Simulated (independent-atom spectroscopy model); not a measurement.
Calculated for a thin film: kinematic factor at the mean atomic weight, Rutherford cross section in the laboratory frame with L'Ecuyer screening, area = atoms × cross section. Energy loss, isotope splitting and nuclear resonances are left out, resolution is ideal, and atoms about as light as the ion give no peak. Conditions: 2.3 MeV ⁴He ions, scattering angle 160°.

Question: Which composition gives this spectrum?

```tsv
energy (keV)	relative intensity
1767	60.7
2065	100.0
```

In this model the signal per atom, relative to the largest, is 0.202 for the peak at 1767, 1.00 for the peak at 2065.

A. NdCo₃
B. NdCo₂
C. NdCo₅
D. Nd₂Co₁₇

Answer: A. Assignments: 1767 Co, 2065 Nd. Intensity over signal per atom gives Co 60.7/0.202 ≈ 300, Nd 100.0/1.00 ≈ 100, in the ratio 3 : 1.
